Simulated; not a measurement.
BaTiNOF:
```
BaTiNOF
1.0
    3.97670     0.00000     0.00000
    0.00000     4.02342     0.00000
    0.00000     0.00000     4.11244
Ba Ti N F O
1 1 1 1 1
Direct
  0.50000   0.50000   0.50000
  0.00000   0.00000   0.00000
  0.50000   0.00000   0.00000
  0.00000   0.00000   0.50000
  0.00000   0.50000   0.00000
```

DFT-PBEsol with PAW potentials gives a gap of 0.10 eV without spin–orbit coupling, maximum at Γ, minimum at Γ.

**Question.** What happens when spin–orbit coupling is switched on?

**Answer.** The gap barely changes: 0.095 eV with it against 0.101 eV without; maximum at Γ, minimum at Γ. The two runs used different k-meshes (6×6×6 with, 7×7×7 without), so a shift this small cannot be assigned to spin–orbit coupling alone.

Space group Pmmm. The start of the workflow was typed in or built on a structure type; neither database checked (COD, Materials Project) lists it. Its standing as an ambient phase is unchecked. The cell was relaxed with PBEsol under the symmetry of its start. At this level the phase is dynamically unstable (imaginary phonons). The workflow began spin-polarised and lost its moments.

Potentials: the earlier of the program's two PAW sets. The files were generated under PBE; for other functionals the program regenerates the frozen cores, and for LDA and PBEsol the local potential too.
